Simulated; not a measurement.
All-electron single point on V₂W

The cell: V₂W in a generated model structure, strained or displaced out of its symmetry, 6 atoms, 20.56 Å³ an atom.

```xyz
6
Lattice="-5.9338 0.0704 6.4991 -0.0590 3.2710 3.2257 -2.9647 3.2926 0.0374" Properties=species:S:1:pos:R:3 pbc="T T T"
W    -4.3499    3.1970    1.8764
V    -5.7322    4.8423    3.3317
V    -8.5173    8.0565    6.6537
W    -7.3169    3.2322    5.1259
V    -8.6991    4.8775    6.5813
V   -11.4842    8.0916    9.9032
```

Calculated by all-electron LAPW (development build of 0.2): PBE, scalar-relativistic, point nuclei, basis target 0.25 meV an atom. Sampling: 1×2×2 (shift 0.5, 0.5, 0.5) k-points, Fermi–Dirac smearing of 0.15 eV. Collinear spin, started from 0, 3, -3, 0, 3, -3 μB on the atoms as listed. With so few k-points the values aren't converged over the zone. The magnetic state is the lowest met from this start; another order may lie lower. Atoms are numbered as listed.

Question: What forces and stress does this run give? Where do the moments end?

Answer: 
Forces (eV/Å): W1 (1.590, -0.079, -0.340); V2 (0.171, 0.481, 0.592); V3 (-1.761, -0.401, -0.253); W4 (1.590, -0.079, -0.340); V5 (0.171, 0.481, 0.592); V6 (-1.761, -0.401, -0.253).

Stress tensor (GPa, compression positive), pressure -13.98 GPa:
```
 -9.24   1.29   2.13
  1.29 -16.22  -1.07
  2.13  -1.07 -16.48
```

Absolute spin moment 5.63 μB a cell, net 0.24; in the spheres V2 1.21, V3 -1.05, V5 1.21, V6 -1.05.

Timing: the PBE single point behind this (6 atoms in its input) took 4.1 min of wall time on one thread (processor not recorded). The command was `dft run in.yaml --backend cpu --pin off --plain --threads 1 --events-out e.ndjson --runs-dir o`. The host was shared, so the time is rough.
